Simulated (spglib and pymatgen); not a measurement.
# MoIr in Pmma

Space group Pmma (No. 51); a = 4.4459 Å, b = 2.7609 Å, c = 4.8210 Å, α = 90.00°, β = 90.00°, γ = 90.00°

| atom | site | symmetry | x | y | z |
|---|---|---|---|---|---|
| Mo | 2e | mm2 | 0.7500 | 0.0000 | 0.1709 |
| Ir | 2f | mm2 | 0.2500 | 0.5000 | 0.3241 |

**Question.** Do the factor-group analysis of the Γ-point phonons.

**Answer.** Point group mmm, 4 atoms in the primitive cell, 12 modes. Γ = 2Ag + 2B2g + 2B3g + 2B1u + 2B2u + 2B3u. Acoustic: B1u + B2u + B3u. IR active: B1u + B2u + B3u. Raman active: 2Ag + 2B2g + 2B3g. Silent: none. (Labels as in phonopy's character tables, standard setting.)

**Question.** State what symmetry allows for the dielectric, piezoelectric and elastic tensors.

**Answer.** 
- Point group: mmm
- Centre of inversion: yes
- Chiral (Sohncke) group: no
- Spontaneous polarisation: forbidden
- Dielectric tensor: 3 independent; non-zero ε11, ε22, ε33
- Piezoelectric tensor: all zero
- Elastic tensor: 9 independent; non-zero C11, C12, C13, C22, C23, C33, C44, C55, C66

(Cartesian frame: a along x, b in the xy plane; Voigt indices.)

Structure: Materials Project mp-11481, relaxed with DFT. By spglib and pymatgen, symprec 0.01 Å.
